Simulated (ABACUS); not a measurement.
Set-up for a self-consistent single point of ZnO (P6_3mc, 4 atoms in the cell; from Materials Project mp-2133, changed as shown).

```
ZnO
1.0
    3.23735     0.00000     0.00000
   -1.61868     2.80363     0.00000
    0.00000     0.00000     5.27428
Zn O
2 2
Cartesian
  1.61868   0.93454   2.64025
  0.00000   1.86909   0.00311
  1.61868   0.93454   4.63989
  0.00000   1.86909   2.00275
```

All values come from this method and carry its errors: LDA (PW92), numerical atomic orbitals DZP (confined pseudo-atomic orbitals with Gaussian additions; energy shift 0.003 Ry), PseudoDojo 0.4 standard norm-conserving LDA (tails mended) pseudopotentials run with ABACUS.

ABACUS settings:

* **basis**: DZP numerical atomic orbitals, energy shift 0.003 Ry
* **KPT**: Gamma 8 8 6 0 0 0
* **basis_type**: lcao
* **dft_functional**: PWLDA
* **ecutwfc**: 100 Ry
* **smearing_method**: fd
* **smearing_sigma**: 0.00367493 Ry
* **potentials**: PseudoDojo 0.4 standard norm-conserving LDA (tails mended)
* **symmetry**: 1
* **symmetry_prec**: 1e-05
* **ks_solver**: genelpa
* **scf_nmax**: 100
* **scf_thr**: 1.0e-07
* **mixing_type**: broyden

### Question
Estimate, at this level of theory: gap on the k-point mesh and pressure.

### Answer
The run gave:

Gap on the k-point mesh: 0.78 eV
Pressure: -5.61 GPa

The gap is read on the k-point mesh of the run and can differ from the gap over the whole zone at this level.

For comparison: a first run was changed to give this one (lattice vector c scaled by 1.01), and from it to this one the free energy rises by 4.3 meV/atom, the pressure goes from -4.33 to -5.61 GPa and the gap on the mesh goes from 0.812 to 0.781 eV.

The atom-centred basis is finite, which shifts total energies, pressures and gaps against plane waves. The structure comes from a collection of computed structures, made at another level of theory; the collection holds predicted forms beside known ones.

Cost on one core: about 30 core-seconds (a rough figure).

The atomic orbitals were generated for these runs; they are not ABACUS's published sets and were checked against plane waves on a few crystals only.

“Tails mended”: in these copies of the files the far tail of each local potential was reset to the Coulomb form.
